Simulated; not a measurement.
An input:

Input:
```yaml
crystal:
  lattice:
    - [2.8438338835, 1.6418882582, 2.3218031778]
    - [-2.8438338835, 1.6418882582, 2.3218031778]
    - [0.0, -3.2837765164, 2.3218031778]
  atoms:
    - { symbol: Sc, position: [0.0, 0.0, 0.0] }
    - { symbol: F, position: [0.5, 0.0009221571, 0.9990778429] }
    - { symbol: F, position: [0.9990778429, 0.5, 0.0009221571] }
    - { symbol: F, position: [0.0009221571, 0.9990778429, 0.5] }
kpoints:
  mp_grid: { grid: [7, 7, 7] }
basis: { xc_grid: 2 }
hamiltonian:
  xc: pbesol
  pseudopotentials: { paw: { folder: ./paw }, kind: paw }
scf:
  occupations: { method: gaussian, width: 0.01 }
relax:
  f_tol: 0.002
  max_steps: 60
  cell: { stress_tol: 0.015 }
output: { eigenvalues: true }
```

**Question.** How many symmetry operations and irreducible k-points will the run report?

**Answer.** 6 operations, 44 of 343 k-points.

**Question.** With a cutoff of 420 eV, how many plane waves at Γ?

**Answer.** 1309.

It took around 30 core-seconds (rough) on shared server cores.

The F atoms start slightly off their sites in the cubic ReO3 type (Pm-3m), so the run finds fewer operations than the ideal cubic cell has; they relax almost back onto those sites. The first step of the workflow began from a Materials Project structure, measured or hypothetical; the Crystallography Open Database files this formula in space group No. 221, but the cells were not matched. Its standing as an ambient phase is unchecked. The starting cell's lower symmetry was held in the PBEsol relaxation; whether other distortions lower the energy is not shown. No spin polarisation was allowed.

Potentials: the earlier of the program's two PAW sets. The files were generated under PBE; for other functionals the program regenerates the frozen cores, and for LDA and PBEsol the local potential too.

The program is a plane-wave DFT code.
